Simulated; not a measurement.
How the vibrations of ScPt change with volume

All numbers below come from an electronic-structure code, DFT PBEsol, scalar-relativistic, plane waves, PAW. Plane waves to 420 eV; Γ-centred k mesh 14×14×14; Fermi-Dirac smearing of 0.15 eV. No spin polarisation. Phonons by linear response, acoustic sum rule imposed.

The cell, relaxed at this level:
```
Sc Pt
1.0
     3.26027    0.00000    0.00000
     0.00000    3.26027    0.00000
     0.00000    0.00000    3.26027
Sc Pt
1 1
Cartesian
  1.6301 1.6301 1.6301
  0.0000 0.0000 0.0000
```

In a metal, frequencies depend on the k mesh and the smearing, soft modes most. Spin–orbit coupling is left out, which can shift energies with elements as heavy as these.


(1) Give the optical frequencies at Γ (cm⁻¹) at the three volumes and the mode Grüneisen parameters.

(2) What pressures hold the two strained cells, and what bulk modulus follows?

Results:

(1)
| 0.98 V | V | 1.02 V | γ | degeneracy |
| --- | --- | --- | --- | --- |
| 179 | 169 | 159 | 3.02 | 3 |

(2) 3.19 GPa at 0.98 V and -2.86 GPa at 1.02 V, so B = −dP/d ln V ≈ 151 GPa.

Cost: 6 runs of about 0.85 core-minutes in all, on AMD EPYC 9R45 (Zen 5) (shared hosts).